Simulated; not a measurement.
Given:

BeSe:
```
CELL_PARAMETERS angstrom
      0.00000     2.57308     2.57308
      2.57308     0.00000     2.57308
      2.57308     2.57308     0.00000
ATOMIC_POSITIONS crystal
  Be 0.00000 0.00000 0.00000
  Se 0.75000 0.75000 0.75000
```

This is the HSE06-relaxed structure.

Problem. All from HSE06 (plane waves, PAW), unless another level is named. Give the smallest direct gap on the standard path.

Solution. 5.45 eV.

Problem. Give the gap with spin–orbit coupling.

Solution. 3.32 eV (at the special points and the edges found without it).

Problem. Give the band gap.

Solution. 3.47 eV (indirect).

Problem. Give the valence-band maximum.

Solution. at Γ.

Problem. Predict the conduction-band minimum.

Solution. at X (3 equivalent valleys).

Space group F-43m (zinc blende). Symmetry was held in the HSE06 relaxation. The hybrid was solved on a coarse mesh, the path and, where they were found, the r²SCAN edge points; its band edges are the extreme levels among these. Scalar-relativistic: spin–orbit coupling is off unless named, which matters more the heavier the elements.

Potentials: the earlier of the program's two PAW sets. The files were generated under PBE; for other functionals the program regenerates the frozen cores, and for LDA and PBEsol the local potential too.
